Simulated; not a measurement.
LiAg (CsCl type, space group No. 221) at seven volumes, plane-wave PAW PBE, scaled uniformly. One row is withheld.

| V (Å³/atom) | P (GPa) |
|---|---|
| 14.597 | 4.96 |
| 15.078 | 3.01 |
| 15.559 | 1.37 |
| 16.040 | 0.00 |
| 16.521 | -1.16 |
| 17.003 | -2.12 |
| 17.484 | ? |

Task: Fit the shown pressures and predict the withheld one.

Result: P = (3/2)B₀(x^(7/2) − x^(5/2))[1 + (3/4)(B′ − 4)(x − 1)] with x = (V₀/V)^(2/3). Least squares on the six rows gives V₀ = 16.039 Å³/atom, B₀ = 41.9 GPa, B′ = 4.84. At V = 17.484, x = 0.9441 and P = -2.93 GPa. The run itself gave -2.94 GPa.

Space group Pm-3m (CsCl type). The workflow started from an entry of the Crystallography Open Database (COD). Whether it is the stable phase at ambient conditions was not checked. The cell was relaxed with PBE under the symmetry of its start; its stability against distortions is not shown here. The run is not spin-polarised.

Potentials: the later of the program's two PAW sets.
